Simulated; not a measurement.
BaCuTeF in space group P4/nmm (No. 129; Ba on 2c, Cu on 2a, Te on 2c, F on 2b) under volume change, plane-wave PAW r²SCAN, shape and atoms relaxed at each volume.

```
V (Å³/atom)  E − E(relaxed) (meV/atom)  P (GPa)  gap on the k-mesh (eV)
-----------  -------------------------  -------  ----------------------
20.944                            34.7     5.83                    1.04
21.634                            14.6     3.57                    1.11
22.325                             3.5     1.65                    1.18
23.015                             0.0     0.00                    1.23
23.706                             3.1    -1.40                    1.27
24.396                               ?        ?                       ?
25.087                               ?        ?                       ?
```

Question: Fill in the missing entries.

Answer: 
- 24.396, E − E(relaxed) (meV/atom): 11.7
- 24.396, P (GPa): -2.59
- 24.396, gap on the k-mesh (eV): 1.30
- 25.087, E − E(relaxed) (meV/atom): 25.1
- 25.087, P (GPa): -3.60
- 25.087, gap on the k-mesh (eV): 1.33

Question: What does a third-order Birch–Murnaghan fit give for V₀, B₀ and B′?

Answer: V₀ = 23.02 Å³/atom, B₀ = 50.3 GPa, B′ = 4.3.

Question: How does the gap respond to pressure near equilibrium?

Answer: dE_g/d ln V ≈ 1.6 eV, so dE_g/dP = −(dE_g/d ln V)/B₀ ≈ -31 meV/GPa (for the gap sampled on this mesh).

The workflow started from a Materials Project entry (that database holds measured and hypothetical structures alike); the Crystallography Open Database copy checked does not list it. Whether it is the stable phase at ambient conditions was not checked. Symmetry was held in the r²SCAN relaxation; whether a distortion lowers the energy is not shown. No spin polarisation was allowed. No Hubbard U is applied. Spin–orbit coupling is left out wherever it is not named.

Potentials: the later of the program's two PAW sets.
